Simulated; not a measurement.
Input file for the program:

Input:
```yaml
crystal:
  lattice:
    - [3.0957445032, 0.0, 0.0]
    - [-1.5478722516, 2.6809933834, 0.0]
    - [0.0, 0.0, 4.8121388346]
  atoms:
    - { symbol: Li, position: [0.3333333333, 0.6666666667, 0.3823073269] }
    - { symbol: Li, position: [0.6666666667, 0.3333333333, 0.8823073269] }
    - { symbol: F, position: [0.3333333333, 0.6666666667, 0.9926826731] }
    - { symbol: F, position: [0.6666666667, 0.3333333333, 0.4926826731] }
kpoints:
  mp_grid: { grid: [10, 10, 6] }
basis: { xc_grid: 2 }
hamiltonian:
  xc: pbesol
  pseudopotentials: { kind: paw }
scf:
  occupations: { method: gaussian, width: 0.01 }
relax:
  f_tol: 0.002
  max_steps: 60
  cell: { stress_tol: 0.03 }
output: { eigenvalues: true }
```

Output (shortened):

```
Pseudopotential: Li, paw, valence charge 3
Pseudopotential: F, paw, valence charge 7
Functional definition: PBEsol
Crystal: 4 atoms, lattice volume = 39.939 Å³
Basis set: ecut = 420 eV, 761 PW (Γ), exchange–correlation on 48×48×72 points (8 copies of the dense FFT grid, shifted against one another)
Bands: 14, of which v1, the nominal top of the filled ones, is band 10 counted from 1 (9 counted from 0)
Symmetry: 12 space group operations
Space group: P63mc (ITA 186), of the structure as read, at distance tolerance 3.4e-5 Å
k-points: 56 of 600 (time reversal used)
SCF iter   1: F=—  HF=-2013.040887 eV  |F-HF|=—  |Δ(HF+E_count)|=         —  Δρ=1.27e-2  dr2=3.94e-2  ethr=1.77e-3  ⟨swp⟩=6.0  Hψ=3797  notcnv=0
preconditioner: auto → none
SCF iter   2: F=—  HF=-2013.029645 eV  |F-HF|=—  |Δ(HF+E_count)|=   1.12e-2  Δρ=5.23e-3  dr2=5.59e-3  ethr=1.97e-4  ⟨swp⟩=2.1  Hψ=1902  notcnv=0
SCF iter   3: F=—  HF=-2013.027718 eV  |F-HF|=—  |Δ(HF+E_count)|=   1.93e-3  Δρ=6.60e-4  dr2=8.98e-5  ethr=2.80e-5  ⟨swp⟩=2.0  Hψ=1340  notcnv=0
SCF iter   4: F=—  HF=-2013.027673 eV  |F-HF|=—  |Δ(HF+E_count)|=   4.48e-5  Δρ=9.43e-5  dr2=1.29e-6  ethr=4.49e-7  ⟨swp⟩=2.0  Hψ=1568  notcnv=0
SCF iter   5: F=—  HF=-2013.027721 eV  |F-HF|=—  |Δ(HF+E_count)|=   4.82e-5  Δρ=2.24e-5  dr2=1.29e-7  ethr=6.47e-9  ⟨swp⟩=2.0  Hψ=1344  notcnv=0
SCF iter   6: F=-2013.027721 eV  HF=-2013.027721 eV  |F-HF|=7.29e-10  |Δ(HF+E_count)|=   3.62e-8  Δρ=2.03e-6  dr2=9.94e-10  ethr=5.00e-10  ⟨swp⟩=4.4  Hψ=3140  notcnv=0
SCF 1 converged in 6 iterations: F = -2013.027721 eV  dr2 = 9.94e-10
relax step   1: F+E_penalty+E_count = -2013.02772133 eV  Δ(F+E_penalty+E_count) = +0.000e0 eV  max|allowed force component| = 3.458e-5 eV/Å  Δτ_max = 0.0000 Å  P = +0.002 GPa  Ω = 39.939 Å³  (6 SCF iters, dr2 threshold 1.00e-7 eV, accepted)
Crystal: 4 atoms, lattice volume = 39.939 Å³
iter 1 solved again at ethr=1.31e-7 eV; its pass at ethr=3.10e-3 eV (dr2=2.62e-5 eV) is discarded
SCF iter   1: F=—  HF=-2013.027676 eV  |F-HF|=—  |Δ(HF+E_count)|=         —  Δρ=9.19e-6  dr2=1.59e-8  ethr=1.31e-7  ⟨swp⟩=2.2  Hψ=5710  notcnv=0
preconditioner: auto → none
SCF iter   2: F=—  HF=-2013.027721 eV  |F-HF|=—  |Δ(HF+E_count)|=   4.49e-5  Δρ=8.91e-6  dr2=1.70e-8  ethr=7.96e-11  ⟨swp⟩=3.0  Hψ=1836  notcnv=0
SCF iter   3: F=—  HF=-2013.027721 eV  |F-HF|=—  |Δ(HF+E_count)|=   3.33e-9  Δρ=3.65e-6  dr2=2.06e-9  ethr=7.96e-11  ⟨swp⟩=2.6  Hψ=1148  notcnv=0
SCF iter   4: F=—  HF=-2013.027721 eV  |F-HF|=—  |Δ(HF+E_count)|=  4.35e-10  Δρ=2.59e-6  dr2=9.65e-10  ethr=1.03e-11  ⟨swp⟩=1.0  Hψ=784  notcnv=0
SCF iter   5: F=—  HF=-2013.027721 eV  |F-HF|=—  |Δ(HF+E_count)|=  7.70e-10  Δρ=5.76e-7  dr2=5.45e-11  ethr=4.82e-12  ⟨swp⟩=2.2  Hψ=1321  notcnv=0
SCF iter   6: F=—  HF=-2013.027721 eV  |F-HF|=—  |Δ(HF+E_count)|=  8.41e-12  Δρ=3.26e-7  dr2=1.67e-11  ethr=1.00e-12  ⟨swp⟩=4.0  Hψ=2688  notcnv=0
SCF iter   7: F=-2013.027721 eV  HF=-2013.027721 eV  |F-HF|=4.55e-13  |Δ(HF+E_count)|=  6.14e-12  Δρ=1.63e-7  dr2=4.12e-12  ethr=1.00e-12  ⟨swp⟩=4.0  Hψ=2688  notcnv=0
SCF 2 converged in 7 iterations: F = -2013.027721 eV  dr2 = 4.12e-12
relax step   2: F+E_penalty+E_count = -2013.02772133 eV  Δ(F+E_penalty+E_count) = -4.948e-10 eV  max|allowed force component| = 3.057e-5 eV/Å  Δτ_max = 0.0000 Å  P = +0.002 GPa  Ω = 39.939 Å³  stress off target by 6.76e-3 GPa  SCF on the basis re-selected at …
basis re-selected at this cell: Δ(F+E_penalty+E_count) = -4.948e-10 eV, ΔP =  0.000 GPa vs the last step
the relaxation is at rest under the 12 symmetry operations that the run kept from its start: a minimum is not shown …
SCF converged after 7 iterations
Free energy (F): -2013.027721 eV
Harris-Foulkes:  -2013.027721 eV  (|F-HF|=4.55e-13)
Internal energy: -2013.027721 eV  (E = F + TS)
E sigma→0 (E₀):  -2013.027721 eV
Fermi energy:    2.895630 eV
--- Per-component energies (eV) ---
  E_band       = -265.083919
  E_kinetic    = 459.568908
  E_local      = -1475.611262  (includes V_loc(G=0)·N_el)
  E_nonlocal   = 81.854088
  E_hartree    = 528.620324
  E_xc         = -180.153043
  E_vxc        = -232.513130  (∫ρ·V_xc dr)
  E_paw        = -427.053842  (= ΣΔE_a)
  E_vpaw       = -155.627102  (= ΣTr[D̂ρ^β])
  E_aug_tail   = 0.003871  (compensation charges beyond the density's cutoff)
  E_ewald      = -1000.341652
  E_core_change = 0.084885  (= ΣΔE_core)
  E_smearing   =  0.000000  (= −TS)
  E_closure    =  0.000000  (closes the sum)
  Σ components = -2013.027721   (vs F -2013.027721, Δ=0.00e0)
  [band-id]    e_kinetic+e_local+e_nonlocal+2·e_hartree+e_vxc+e_vpaw+e_augmentation_tail = -265.083978   (vs E_band -265.083919, Δ=-5.91e-5)
--- Forces (eV/Å), atoms counted from 1 ---
  atom   1  Li     0.00000000     0.00000000    -0.00003356
  atom   2  Li     0.00000000     0.00000000    -0.00003356
  atom   3  F      0.00000000     0.00000000     0.00002758
  atom   4  F      0.00000000     0.00000000     0.00002758
  max |Σ_I F_I| component: 1.20e-5 eV/Å
--- Stress (GPa, compression-positive) ---
        0.006755       0.000000       0.000000
        0.000000       0.006755       0.000000
        0.000000       0.000000      -0.006498
  P = ⅓ Tr σ = 0.0023 GPa (0.023 kbar)
--- Band table (eV; the first three rows and the last of 56) ---
  k-point 0: bands = ["-40.7015", "-40.6576", "-20.2320", "-19.9885", "-3.1117", "-1.4125", "-1.4125", "-1.0839", "-1.0839", "-0.9060", "6.6972", "11.0159", "14.2071", "17.4286"]
  k-point 1: bands = ["-40.6985", "-40.6605", "-20.2171", "-20.0063", "-2.9774", "-1.3909", "-1.3909", "-1.1063", "-1.1063", "-1.0732", "6.9138", "10.4974", "14.6848", "17.4329"]
  k-point 2: bands = ["-40.6905", "-40.6685", "-20.1754", "-20.0538", "-2.6030", "-1.5097", "-1.3312", "-1.3312", "-1.1670", "-1.1670", "7.5184", "9.4673", "15.6131", "17.4952"]
  k-point 55: bands = ["-40.6539", "-40.6539", "-20.0231", "-20.0231", "-2.5186", "-2.5186", "-2.2027", "-2.2027", "-1.2853", "-1.2853", "11.1443", "11.1443", "12.6659", "12.6659"]
--- Relaxed structure (1 steps of the walk, 1 accepted, 1 SCFs on fresh bases) ---
  F+E_penalty+E_count = -2013.02772133 eV   max|allowed force component| = 3.057e-5 eV/Å   (the final SCF, on the basis selected at the relaxed cell)
  cell:  # Å, volume = 39.9392 Å³
    - [3.0957445032015958, 0.0, 0.0]
    - [-1.5478722516007979, 2.680993383398618, 0.0]
    - [0.0, 0.0, 4.8121388346]
  atoms:
    - { symbol: Li, position: [0.3333333333333333, 0.6666666666666666, 0.3823073269] }
    - { symbol: Li, position: [0.6666666666666665, 0.3333333333333333, 0.8823073268999999] }
    - { symbol: F, position: [0.3333333333333333, 0.6666666666666666, 0.9926826731] }
    - { symbol: F, position: [0.6666666666666665, 0.3333333333333333, 0.4926826731000001] }
```

Cost: around 7 core-seconds (rough) on shared cores.

Space group P6_3mc (wurtzite). The first step of the workflow began from a Materials Project structure, measured or hypothetical; the Crystallography Open Database copy checked does not list it. It is not the phase usual at ambient conditions (space group No. 225). The PBEsol relaxation kept the symmetry of its start; its stability against distortions is not shown here.

Potentials: the later of the program's two PAW sets.

The program is a plane-wave DFT code.
